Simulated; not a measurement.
The computed numbers are results of PBEsol, scalar-relativistic (no spin polarisation) in a plane-wave PAW code at 420 eV, Γ-centred 8×8×8 mesh, 0.05 eV Gaussian smearing. The datasets are the program's generated set soft_2.

The calculation on XGe, where X is one element, gave:

```yaml
Space_group: Pm-3m (No. 221)
Conventional_cell: a = 3.630 Å, b = 3.630 Å, c = 3.630 Å, α = 90.00°, β = 90.00°, γ = 90.00°
Volume: 23.91 Å³/atom
Band_gap: zero (metallic)
Density_of_states_at_the_Fermi_level: 1.5 states/(eV·atom)
f_electrons_orthogonalised_atomic_orbitals: X 0.59
Formation_energy_from_the_elements_0_K_uncorrected: -0.53 eV/atom
Bulk_modulus_Birch–Murnaghan: 91 GPa
Pressure_derivative_B0′: 3.4
```

Sites: X on 1a, Ge on 1b.

**Question.** Which element is X?
A. Pa
B. Ra
C. Th
D. Ac

**Answer.** C. X is Th, so the compound is ThGe.

This is a trial structure; measured cells of the compound in the Crystallography Open Database are in space group Fm-3m (rock salt).

Scalar-relativistic only: spin–orbit splittings of the heavy atoms' levels are missing. A displaced or strained copy of the relaxed cell lay 2.3 meV/atom lower, so the structure isn't a true minimum at this level, unless the mesh, which matters in a metal, makes it so.

Timing: 6 of the runs behind this (PBEsol single point; inputs of 2 atoms) took 0.59 to 1.8 s of wall time each (median 0.93 s), on 4 threads (processor not recorded). The program was a development build.
